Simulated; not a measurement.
## Does relaxation matter for the field gradients of Bi3BTeO9?

Start: a measured structure from the Crystallography Open Database (COD).

Space group P6_3 (No. 173); a = 8.7510, c = 5.8981 Å, γ = 120.00°.

```
site  Wyckoff  site symmetry       x       y       z
   B       2a            3..  0.0000  0.0000  0.4250
  Bi       6c              1  0.2983  0.3462  0.1069
  Te       2b            3..  0.6667  0.3333  0.0813
 O11       6c              1  0.4599  0.2464  0.2679
 O17       6c              1  0.5407  0.4147  0.8958
 O23       6c              1  0.1009  0.1813  0.4333
```

One atom of each set is listed.

Computed with an electronic-structure code: DFT, PBE, plane waves and PAW, scalar-relativistic, 420 eV cutoff, Γ-centred 3×3×4 k-points, Fermi–Dirac smearing 0.02 eV.

The largest force at the start is 0.86 eV/Å. Relaxing the ions at fixed cell moves them by 0.066 Å at most (atom 6, Bi) and 0.043 Å rms. End positions:

B (0.0000, 0.0000, 0.4249)
Bi (0.2935, 0.3491, 0.1119)
Te (0.6667, 0.3333, 0.0813)
O11 (0.4586, 0.2466, 0.2717)
O17 (0.5381, 0.4147, 0.8884)
O23 (0.1047, 0.1812, 0.4319)

```json
{"site": "B", "moved (Å)": "0.001", "first shell before": "3 O at 1.38 Å", "first shell after": "3 O at 1.38 Å", "V_zz before (10²¹ V/m²)": "2.50", "η before": "0.00"}
{"site": "Bi", "moved (Å)": "0.066", "first shell before": "6 O at 2.21–2.51 Å", "first shell after": "6 O at 2.25–2.48 Å", "V_zz before (10²¹ V/m²)": "-30.6", "η before": "0.30"}
{"site": "Te", "moved (Å)": "0.000", "first shell before": "6 O at 1.92 Å", "first shell after": "6 O at 1.94–1.97 Å", "V_zz before (10²¹ V/m²)": "2.32", "η before": "0.00"}
{"site": "O11", "moved (Å)": "0.026", "first shell before": "1 Te at 1.92 Å, 1 Bi at 2.21 Å; also 1 Bi at 2.51 Å", "first shell after": "1 Te at 1.94 Å, 2 Bi at 2.25–2.48 Å", "V_zz before (10²¹ V/m²)": "9.79", "η before": "0.87"}
{"site": "O17", "moved (Å)": "0.049", "first shell before": "1 Te at 1.92 Å, 2 Bi at 2.27–2.51 Å", "first shell after": "1 Te at 1.97 Å, 1 Bi at 2.33 Å; also 1 Bi at 2.46 Å", "V_zz before (10²¹ V/m²)": "9.06", "η before": "0.80"}
{"site": "O23", "moved (Å)": "0.034", "first shell before": "1 B at 1.38 Å, 2 Bi at 2.26–2.51 Å; also 1 Bi at 3.09 Å", "first shell after": "1 B at 1.38 Å", "V_zz before (10²¹ V/m²)": "-5.56", "η before": "0.41"}
```

Task: What are V_zz and η after the relaxation?

Result: 

| site | V_zz after | η after | change of V_zz |
| --- | --- | --- | --- |
| B | 2.51 | 0.00 | +0.01 |
| Bi | -23.6 | 0.42 | +7.03 |
| Te | 1.39 | 0.00 | -0.93 |
| O11 | 10.28 | 0.85 | +0.49 |
| O17 | 9.23 | 0.79 | +0.17 |
| O23 | -5.48 | 0.30 | +0.08 |

The largest change of V_zz is on Bi, from -30.6 to -23.6. In per cent, |V_zz| changes by 0 on B, -23 on Bi, -40 on Te, -1 to +5 on O (all sites that start above 0.5).

Spin–orbit coupling is left out, which by the program's warning shifts gradients at and beside heavy atoms such as Bi by some per cent, and by up to a factor of two.

Timing: of two timed runs behind this (inputs of 28 atoms), the shorter needed 86 s of wall time and the longer 5.7 min, on one thread of Arm Neoverse V2. Launch command: `dft run input.yaml --threads 1 --pin off --max-ram 3072MiB --backend cpu --events-out ev --progress --plain --runs-dir out`. The hosts were shared, so the times are rough. The program was a development build.
